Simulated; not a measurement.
Starting cell, Cu (space group P6_3/mmc):

```yaml
crystal:
  lattice:
    - [2.48269, 0.00000, 0.00000]
    - [-1.24135, 2.15008, 0.00000]
    - [0.00000, 0.00000, 8.15918]
  atoms:
    - { symbol: Cu, position: [0.00000, 0.00000, 0.00000] }
    - { symbol: Cu, position: [0.00000, 0.00000, 0.50000] }
    - { symbol: Cu, position: [0.33333, 0.66667, 0.25000] }
    - { symbol: Cu, position: [0.66667, 0.33333, 0.75000] }
```

A phonon eigenvector at Γ is frozen into this cell: atom i moves by Q times the vector below, so Q is the largest atomic displacement, in Å. The cell is held.

| atom | x | y | z |
|---|---|---|---|
| Cu1 | 0.000 | 0.000 | 1.000 |
| Cu2 | 0.000 | 0.000 | 1.000 |
| Cu3 | 0.000 | 0.000 | -1.000 |
| Cu4 | 0.000 | 0.000 | -1.000 |

Method: LDA (plane waves to 420 eV, PAW, scalar-relativistic). k mesh 21×21×6 (Γ-centred), Fermi-Dirac smearing 0.05 eV. E stands for the smeared free energy. With partly filled bands, energies and forces of such displacements shift with the k mesh and the smearing. Cu is run without spin polarisation. Cu was relaxed with its symmetry unable to fall. This structure of Cu comes from the Materials Project and wasn't matched to a measured cell, so whether it has been observed is unchecked; the measured ambient cells at hand have space group No. 225. ΔE is measured from the undisplaced structure.

```
Q (Å)   ΔE (meV/cell)
------  -------------
-0.180           1256
-0.120            525
-0.060            126
0.000               0
0.060             126
0.120             525
0.180            1256
```

Q: Which DFPT wavenumber at Γ belongs to this mode?
(A) 84 cm⁻¹
(B) 199 cm⁻¹
(C) 270 cm⁻¹

A: C, 270 cm⁻¹. The curvature of the scan gives 272 cm⁻¹

(For displaced atoms, the force is minus the slope of the energy, and its curvature is a force constant, which sets phonon frequencies.)
